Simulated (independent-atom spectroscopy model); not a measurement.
**Y₃Te₃N: microprobe k-ratios**

Material: Y₃Te₃N, density 5.516 g/cm³ (from a DFT-relaxed cell). k-ratios are calculated against notional pure-element standards by Monte Carlo with 8000 tracks; absorption is included, secondary fluorescence is not, and H to Be give no line. Absorption of lines under 1 keV comes from tables that are poor there, so their k-ratios are uncertain by tens of per cent; lines near an edge of the matrix are ill-defined too.

Beam 20 keV at normal incidence, take-off angle 52.5°.

```
 line  mass share (%)  k-ratio  k / mass fraction  escaping fraction  mean depth (nm)
 Y Lα            40.2    0.341               0.85               0.62              520
Te Lα            57.7    0.518               0.90               0.83              480
 N Kα             2.1  0.00594               0.28               0.10              570
```

Run: 1.2 s of CPU time on 1 thread of Intel(R) Xeon(R) Processor @ 2.60GHz (shared host), peak memory 0.87 GiB. The time includes the standards where they had not yet been cached.
